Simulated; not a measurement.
**KLuS2, vacancy hop by nudged elastic band**

input.yaml:

```yaml
crystal:
  lattice:
    - [7.82332701, 0.0, 0.0]
    - [-3.9116635, 6.77519993, 0.0]
    - [-1.95583175, 1.12919999, 7.221397]
  atoms:
    - { symbol: Lu, position: [0.24862557, 0.24825206, 0.50092618] }
    - { symbol: S, position: [0.11639447, 0.38555356, 0.70089808] }
    - { symbol: S, position: [0.38151288, 0.12022153, 0.29626222] }
    - { symbol: Lu, position: [0.25170369, 0.75415246, 0.50256294] }
    - { symbol: K, position: [0.00076903, 0.50092032, 0.0008158] }
    - { symbol: S, position: [0.11777362, 0.88444055, 0.70025883] }
    - { symbol: S, position: [0.38616612, 0.61912605, 0.29945003] }
    - { symbol: Lu, position: [0.75049179, 0.24832849, 0.49836881] }
    - { symbol: K, position: [0.50287247, 0.00415836, 0.00298796] }
    - { symbol: S, position: [0.61940901, 0.38101358, 0.70408043] }
    - { symbol: S, position: [0.88007224, 0.11630654, 0.29805649] }
    - { symbol: Lu, position: [0.74786182, 0.74665377, 0.50065848] }
    - { symbol: K, position: [0.50460583, 0.50200104, 0.00585706] }
    - { symbol: S, position: [0.60877294, 0.88383521, 0.69988012] }
    - { symbol: S, position: [0.8822478, 0.61433095, 0.29425765] }
kpoints:
  mp_grid: { grid: [2, 2, 2] }
magnetization:
  spin_polarized: false
scf:
  occupations: { method: fermi_dirac, width: 0.05 }
hamiltonian:
  pseudopotentials: { kind: paw }
  xc: pbe
basis:
  ecutwfc: 420
neb:
  images: 5
  relax_end_points: true
  climbing: true
  f_tol: 0.05
  max_iterations: 40
  order_check: false
  final_atoms:
    - { symbol: Lu, position: [0.24862557, 0.24825206, 0.50092618] }
    - { symbol: S, position: [0.11639447, 0.38555356, 0.70089808] }
    - { symbol: S, position: [0.38151288, 0.12022153, 0.29626222] }
    - { symbol: Lu, position: [0.25170369, 0.75415246, 0.50256294] }
    - { symbol: K, position: [0.00076903, 0.50092032, 0.0008158] }
    - { symbol: S, position: [0.11777362, 0.88444055, 0.70025883] }
    - { symbol: S, position: [0.38616612, 0.61912605, 0.29945003] }
    - { symbol: Lu, position: [0.75049179, 0.24832849, 0.49836881] }
    - { symbol: K, position: [0.50287247, 0.00415836, 0.00298796] }
    - { symbol: S, position: [0.61940901, 0.38101358, 0.70408043] }
    - { symbol: S, position: [0.88007224, 0.11630654, 0.29805649] }
    - { symbol: Lu, position: [0.74786182, 0.74665377, 0.50065848] }
    - { symbol: K, position: [0.99539639, 0.99526427, -0.00704058] }
    - { symbol: S, position: [0.60877294, 0.88383521, 0.69988012] }
    - { symbol: S, position: [0.8822478, 0.61433095, 0.29425765] }
```

The command:

```bash
dft run input.yaml --threads 4 --pin off --max-ram 8192MiB --backend cpu --events-out ev --progress --plain --runs-dir out
```

Origin of the cell: a database entry, scaled a little.

The cell is 2×2×1 cells of KLuS2 with one K taken out; atom 13 (K) hops into the empty site, 3.85 Å away before the end points are relaxed. All atoms were shaken by about 0.02 Å first.

Output (shortened):

```
SCF iter   1: F=—  HF=-70786.031786 eV  Δρ=2.52e-3  dr2=2.81e-2  defer=15
SCF iter   2: F=—  HF=-70786.020937 eV  Δρ=1.16e-3  dr2=4.74e-3  defer=84
SCF iter   3: F=—  HF=-70786.019872 eV  Δρ=8.28e-4  dr2=1.94e-3  defer=84
[… 3 lines left out …]
SCF iter   7: F=—  HF=-70786.017413 eV  Δρ=7.82e-6  dr2=4.94e-7  defer=84
SCF iter   8: F=—  HF=-70786.017413 eV  Δρ=3.73e-6  dr2=1.16e-7
SCF iter   9: F=-70786.017413 eV  HF=-70786.017413 eV  Δρ=1.41e-6  dr2=1.93e-8
NEB iter   1: max|band force component| = 2.686e0 eV/Å  barrier→ = 1.9082 eV  barrier← = 1.9083 eV  Δτ_max = 0.2000 Å  (66 SCF iters)
NEB iter   2: max|band force component| = 3.752e-1 eV/Å  barrier→ = 1.1930 eV  barrier← = 1.1931 eV  CI = image 3  Δτ_max = 0.0651 Å  (46 SCF iters)
NEB iter   3: max|band force component| = 1.128e-1 eV/Å  barrier→ = 1.1633 eV  barrier← = 1.1633 eV  CI = image 3  Δτ_max = 0.0259 Å  (41 SCF iters)
NEB iter   4: max|band force component| = 3.154e-2 eV/Å  barrier→ = 1.1549 eV  barrier← = 1.1549 eV  CI = image 3  Δτ_max = 0.0000 Å  (36 SCF iters)
--- NEB band (7 images, 4 band iterations, 189 SCF iterations, 50 more in tests of the images' electronic states and relaxations of end points) ---
  forward barrier  = 1.154900 eV
  backward barrier = 1.154925 eV
  lagrangian_above_aufbau_ev (what the smearing adds, to first order; not taken off the barriers): saddle image -0.019137 eV, end points -0.008019 and -0.008014 eV
  climbing image's point = of an order that was not read
  energies are F+E_penalty+E_count in eV, relative to image 0
  image     s (Å)  Δ vs image 0  max|band force component| (eV/Å)
      0    0.0000      0.000000                                 —
      1    0.6615      0.252854                          2.504e-2
      2    1.3231      0.833690                          2.800e-2
  *   3    1.9847      1.154900                          3.154e-2
      4    2.6458      0.834050                          2.867e-2
      5    3.3070      0.253478                          2.575e-2
      6    3.9681     -0.000025                                 —
```

The converged band:

| image | path over all atoms (Å) | ΔF (eV) | K x | y | z (Å) |
| --- | --- | --- | --- | --- | --- |
| 0 | 0.00 | 0.000 | 1.95 | 3.39 | 0.00 |
| 1 | 0.66 | 0.253 | 2.26 | 3.93 | 0.00 |
| 2 | 1.32 | 0.834 | 2.59 | 4.50 | 0.00 |
| 3 | 1.98 | 1.155 | 2.93 | 5.08 | 0.00 |
| 4 | 2.65 | 0.834 | 3.27 | 5.67 | 0.00 |
| 5 | 3.31 | 0.253 | 3.60 | 6.24 | 0.00 |
| 6 | 3.97 | 0.000 | 3.91 | 6.77 | 0.00 |

Relaxed start, forces in eV/Å:

```xyz
15
Lattice="7.823 0.000 0.000 -3.912 6.775 0.000 -1.956 1.129 7.221" Properties=species:S:1:pos:R:3:forces:R:3 pbc="T T T" image=0
Lu   -0.015    2.244    3.613    0.004    0.005    0.000
S    -1.951    3.402    5.062   -0.002    0.002    0.000
S     1.957    1.145    2.165    0.001    0.000   -0.001
Lu   -1.970    5.657    3.592   -0.003    0.003    0.004
K    -1.960    3.393    0.003    0.000   -0.001   -0.001
S    -3.912    6.778    5.063    0.003    0.000    0.003
S     0.003    4.517    2.154    0.002    0.000    0.005
Lu    3.920    2.257    3.636    0.000   -0.003   -0.006
K     3.909    0.005    0.002   -0.001   -0.001    0.000
S     1.945    3.397    5.071    0.000    0.000   -0.001
S     5.861    1.136    2.162   -0.002    0.002   -0.002
Lu    1.963    5.670    3.612   -0.002   -0.004    0.002
K     1.953    3.392    0.004   -0.001   -0.001   -0.003
S    -0.008    6.767    5.061   -0.004    0.002    0.002
S     3.900    4.512    2.165    0.005   -0.002   -0.001
```

Highest image (3), forces in eV/Å:

```xyz
15
Lattice="7.823 0.000 0.000 -3.912 6.775 0.000 -1.956 1.129 7.221" Properties=species:S:1:pos:R:3:forces:R:3 pbc="T T T" image=3
Lu   -0.004    2.261    3.610   -0.001    0.001    0.000
S    -1.916    3.365    5.051   -0.013    0.008    0.001
S     1.908    1.157    2.169    0.012   -0.007    0.000
Lu   -1.960    5.649    3.610    0.001   -0.001    0.000
K    -1.752    3.270    0.006    0.027   -0.015   -0.005
S    -3.972    6.768    5.101    0.010   -0.006   -0.012
S     0.052    4.529    2.120   -0.010    0.006    0.011
Lu    3.907    2.261    3.610    0.001   -0.001    0.001
K     3.700    0.123   -0.007   -0.026    0.015    0.005
S     1.932    3.443    5.101    0.010   -0.006   -0.012
S     5.883    1.079    2.119   -0.010    0.005    0.012
Lu    1.952    5.649    3.610    0.000    0.000   -0.001
K     2.930    5.084   -0.001    0.000    0.000    0.001
S    -0.103    6.835    4.881    0.032   -0.018    0.001
S     4.006    4.463    2.340   -0.032    0.019   -0.001
```

Relaxed end, forces in eV/Å:

```xyz
15
Lattice="7.823 0.000 0.000 -3.912 6.775 0.000 -1.956 1.129 7.221" Properties=species:S:1:pos:R:3:forces:R:3 pbc="T T T" image=6
Lu    0.006    2.278    3.607   -0.001   -0.001    0.000
S    -1.965    3.377    5.055    0.001   -0.001    0.000
S     1.943    1.120    2.158    0.000   -0.001    0.001
Lu   -1.949    5.640    3.628   -0.001    0.000   -0.001
K    -1.960    3.388   -0.003    0.000    0.000   -0.001
S    -3.923    6.780    5.065   -0.001    0.000    0.001
S    -0.007    4.519    2.156   -0.001    0.000    0.000
Lu    3.895    2.265    3.586   -0.001    0.002    0.001
K     3.906    0.001   -0.004    0.001   -0.001    0.000
S     1.954    3.387    5.058    0.000   -0.001    0.000
S     5.870    1.126    2.150    0.001    0.000   -0.001
Lu    1.940    5.628    3.607    0.001    0.000    0.000
K     3.907    6.775   -0.004    0.000    0.001    0.001
S     0.002    6.785    5.056    0.001    0.001   -0.001
S     3.911    4.529    2.159    0.001    0.000    0.000
```

Barrier of this path: 1.15 eV forwards, 1.15 eV backwards, after 4 band iterations.

Caveats: no moments, though an odd count or open d shells may carry them; no spin-orbit coupling, though heavy elements are present; the k mesh is coarse if the cell is a metal; a small cell with a neutral vacancy and no spin, whose shape can make like sites unlike; the cell is held at a rescaled volume, and strain moves barriers; the hop was drawn among near neighbours and need not be the easiest path; few images and a loose tolerance, and neither the top nor the ends were tested for their order.

It ran for 4.2 min on 4 threads of Arm Neoverse V1 (shared host), peak memory 2.3 GiB, from the program's own first density.
